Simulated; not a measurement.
Sn2GeTe3 in space group P-3m1 (No. 164; Sn on 2d, Ge on 1b, Te on 2d, Te on 1a), PBE in a plane-wave PAW code, all energies at zero smearing, with the estimated change up to a 700 eV cutoff added, with one set of potentials and settings (totals compare only within such a set). Cell of 6 atoms (2 Sn, 1 Ge, 3 Te): -37284.548 eV.

| element | reference phase | E (eV/atom) |
|---|---|---|
| Sn | Fd-3m, 2 atoms in the cell | -6024.2128 |
| Ge | Fd-3m, 2 atoms in the cell | -4294.9847 |
| Te | P3_221, 3 atoms in the cell | -6979.9590 |

Formation energy per atom, worked out: (-37284.548 − 2×(-6024.2128) − 1×(-4294.9847) − 3×(-6979.9590))/6 = -0.210 eV/atom (-20 kJ per mol of atoms), at 0 K, without zero-point energy or fitted corrections.

The first step of the workflow began from a Materials Project structure, measured or hypothetical; the Crystallography Open Database copy checked does not list it. Whether it is the stable phase at ambient conditions was not checked. Symmetry was held in the PBE relaxation; whether a distortion lowers the energy is not shown. The references are the lowest solids computed at this level, not always the standard phases. Spin–orbit coupling is left out wherever it is not named.

Potentials: the later of the program's two PAW sets.
